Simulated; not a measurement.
Input:

MgS (rock salt, space group No. 225), a = 5.181 Å, b = 5.181 Å, c = 5.181 Å, α = 90.00°, β = 90.00°, γ = 90.00°; the cell used has 2 atoms.

This is the PBEsol-relaxed structure.

### Question
All from the unnamed program at the PBEsol level (PAW), unless another level is named. Predict the static dielectric constant ε0 (ions relaxed, cell fixed).

### Answer
14.8.

### Question
What about the Born charges (a third of the trace)?

### Answer
Mg +2.31, S -2.31 e.

### Question
Predict the electronic dielectric constant ε∞ (DFPT).

### Answer
5.53.

Space group Fm-3m (rock salt). The PBEsol relaxation kept the symmetry of its start; phonons on a q-mesh show no instability.

Potentials: the earlier of the program's two PAW sets. The files were generated under PBE; for other functionals the program regenerates the frozen cores, and for LDA and PBEsol the local potential too.
